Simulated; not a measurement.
Monolayer NbGe2N4 (MA2Z4 (prismatic core, outer Z over the empty site)-type, P-6m2 in the vacuum cell, 7 atoms) is relaxed with the unnamed program at the r²SCAN+D4 level (PAW). What in-plane lattice and thickness result?

a = 3.052 Å; 7.30 Å between the outermost nuclei.

Electronic character: metallic. Work function: 5.40 eV. Magnetic order: ferromagnetic. Net moment: 0.13 μB per atom. Bader charges: N -1.59 to -1.57, Ge +2.11, Nb +2.09 e.

The layer was typed in or built on a layer type; whether it exists free-standing was not checked. The r²SCAN+D4 relaxation kept the symmetry of its start; its stability against distortions is not shown here. Spin order of the final state: ferromagnetic, the only order run, not a proven ground state. The cell computed holds one magnetic atom, so no antiferromagnetic order was within reach. Other orbital occupations within this spin state were not tried. No Hubbard U is applied.

Potentials: the later of the program's two PAW sets.
